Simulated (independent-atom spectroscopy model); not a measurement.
**Ion backscattering of CeGe₃Ir**

Material: CeGe₃Ir, density 9.296 g/cm³ (from a DFT-relaxed cell). Calculated for a thin film: kinematic factor at the mean atomic weight, Rutherford cross section in the laboratory frame with L'Ecuyer screening, area = atoms × cross section. Energy loss, isotope splitting and nuclear resonances are left out, resolution is ideal, and atoms about as light as the ion give no peak.

Conditions: 2.3 MeV ⁴He ions, scattering angle 120°.

| energy (keV) | assignment | relative intensity | kinematic factor | cross section (b/sr) |
| --- | --- | --- | --- | --- |
| 1949 | Ge | 52.2 | 0.8475 | 1.77 |
| 2111 | Ce | 57.0 | 0.9178 | 5.80 |
| 2161 | Ir | 100.0 | 0.9394 | 10.2 |

Problem. How do the shares of the listed intensity compare with the atomic fractions?

Solution. Ir: 47.8 % of the intensity, 20.0 % of the atoms; Ce: 27.2 % of the intensity, 20.0 % of the atoms; Ge: 24.9 % of the intensity, 60.0 % of the atoms. The Rutherford cross section grows roughly as Z².
